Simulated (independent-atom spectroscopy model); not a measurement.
## Ba₂SrN₂: neutron scattering length density

Material: Ba₂SrN₂, density 4.588 g/cm³ (from a DFT-relaxed cell). Computed from tabulated neutron scattering lengths and cross sections; absorption goes as the wavelength, and magnetic scattering is left out.

Input settings:

```yaml
task: "neutron"
elements: ["Ba", "Sr", "N"]
counts: [2, 1, 2]
density: 4.588   # g/cm^3
wavelength: 1.798   # A
hydrogen: "none present"
```

Wavelength 1.798 Å.

| Item | Value |
| --- | --- |
| Scattering length density | 2.54 × 10⁻⁶ Å⁻² |
| Critical q | 0.0113 Å⁻¹ |
| Absorption coefficient | 0.0515 cm⁻¹ |
| Incoherent coefficient | 0.00963 cm⁻¹ |
| N × coherent cross section (no crystal structure) | 0.245 cm⁻¹ |
| 1/e length, absorption and incoherent | 164 mm |
| X-ray scattering length density at Cu Kα (rₑNΣf₁, Henke) | 32.3 × 10⁻⁶ Å⁻² |
